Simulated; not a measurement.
Hf3N4:
```cif
data_Hf12N16
_chemical_formula_sum 'Hf12 N16'
_space_group_name_H-M_alt 'I-43d'
_space_group_IT_number 220
_space_group_name_Hall 'I -4bd 2c 3'
_cell_length_a 6.73427
_cell_length_b 6.73427
_cell_length_c 6.73427
_cell_angle_alpha 90.000
_cell_angle_beta 90.000
_cell_angle_gamma 90.000
loop_
_atom_site_label
_atom_site_type_symbol
_atom_site_symmetry_multiplicity
_atom_site_Wyckoff_symbol
_atom_site_fract_x
_atom_site_fract_y
_atom_site_fract_z
_atom_site_occupancy
Hf1 Hf 12 a 0.00000 0.25000 0.37500 1
N1 N 16 c 0.06651 0.06651 0.06651 1
```
(The calculation used a cell of 14 atoms; values per cell refer to that cell.)

This is the PBE-relaxed structure.

All from DFT-PBE with PAW potentials, unless another level is named. Predict the electron effective mass, band 1 of 2 at the edge.

0.46 along [100], 0.41 along [110], 0.38 along [111] (mₑ).

And the hole effective mass, band 1 of 3 at the edge?

1.9 along [100], 1.9 along [110], 0.81 along [111] (mₑ).

What about the gap with spin–orbit coupling?

0.93 eV.

And the formation energy from the elements (no fitted shifts)?

-1.50 eV/atom.

Next, the hole effective mass, band 3 of 3 at the edge?

0.21 along [100], 0.27 along [110], 0.30 along [111] (mₑ).

Give the valence-band maximum.

at Γ.

The cell was relaxed with PBE under the symmetry of its start. No spin polarisation was allowed. The references are the lowest solids computed at this level, not always the standard phases (solids in place of the gases). Scalar-relativistic: spin–orbit coupling is off unless named, which matters more the heavier the elements.

Potentials: the later of the program's two PAW sets.
